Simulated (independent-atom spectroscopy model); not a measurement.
# X-ray reflectivity of Sc / GaAs

Model calculation of the specular X-ray reflectivity by Parratt recursion with Névot-Croce roughness and Henke factors; no beam divergence or background; θ is the grazing angle of incidence, not 2θ. Photon energy 8047.8 eV; layers from the top.

```
layer  density (g/cm³)  thickness (nm)  roughness of its top (nm)
   Sc             2.66            51.8                       0.38
 GaAs             5.32       substrate                        0.7
```

(θ (°), log₁₀ R): (0.070, -0.02), (0.090, -0.03), (0.110, -0.04), (0.130, -0.04), (0.150, -0.06), (0.170, -0.07), (0.190, -0.09), (0.210, -0.14), (0.230, -0.31), (0.250, -0.52), (0.270, -1.54), (0.290, -0.52), (0.310, -1.35), (0.330, -1.16), (0.350, -1.20), (0.370, -2.34), (0.390, -1.88), (0.410, -1.58), (0.430, -2.04), (0.450, -3.09), (0.470, -2.03), (0.490, -2.01), (0.510, -2.71), (0.530, -2.94), (0.550, -2.29), (0.570, -2.37), (0.590, -3.17), (0.610, -3.08), (0.630, -2.55), (0.650, -2.66), (0.670, -3.47), (0.690, -3.30), (0.710, -2.80), (0.730, -2.90), (0.750, -3.64), (0.770, -3.56), (0.790, -3.03), (0.810, -3.09), (0.830, -3.75), (0.850, -3.84), (0.870, -3.26), (0.890, -3.27), (0.910, -3.83), (0.930, -4.13), (0.950, -3.49), (0.970, -3.44), (0.990, -3.89), (1.010, -4.40), (1.030, -3.72), (1.050, -3.60), (1.070, -3.96), (1.090, -4.61), (1.110, -3.96), (1.130, -3.76), (1.150, -4.03), (1.170, -4.70), (1.190, -4.20), (1.210, -3.93), (1.230, -4.11), (1.250, -4.72)

The reflectivity stays below one half from 0.23° on. Away from its ends the grid shows 13 minima deeper than 0.02 in log₁₀ R, and log₁₀ R is -4.7 at 1.25°.
